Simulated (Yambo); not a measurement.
Yambo run on Cs₂Se (space group R-3m, No. 166, within 0.06 Å of Fm-3m). The wavefunctions are PBE (stringent potentials; Quantum ESPRESSO, PseudoDojo norm-conserving, 104 Ry, no spin-orbit coupling) ones on a 2×2×2 mesh (21 occupied bands); a = b = c = 5.853 Å, α = β = γ = 60.09°.

Yambo input:

```
rim_cut
HF_and_locXC
RandQpts= 1000000
RandGvec= 1 Ry
EXXRLvcs= 104 Ry
VXCRLvcs= 416 Ry
% QPkrange
 1 | 1 | 21 | 22 |
 2 | 2 | 21 | 22 |
 3 | 3 | 21 | 22 |
 4 | 4 | 21 | 22 |
%
```

k points by index: 1 = Γ, 2 = L, 3 = F, 4 = Z.

The o-*.hf file then holds:

```
#    K-point    Band    Eo [eV]    Ehf [eV]    Vxc [eV]    Vnlxc [eV]
#
    1    21    -0.621024    -3.487658    -11.53590    -14.40254
    1    22    1.913095    5.112192    -5.934588    -2.735491
    2    21    -0.285009    -3.141603    -12.21778    -15.07438
    2    22    3.457863    6.721340    -6.171607    -2.908131
    3    21    0.000000    -2.813127    -12.69613    -15.50925
    3    22    2.639038    5.855921    -5.905006    -2.688124
    4    21    -0.286202    -3.142478    -12.21636    -15.07264
    4    22    3.459006    6.724908    -6.167947    -2.902045
```
Exchange alone, without screening.

Geometry relaxed with PBEsol.

The structure is a Materials Project entry; no match was found in the copy of COD used, and its stability was not checked.
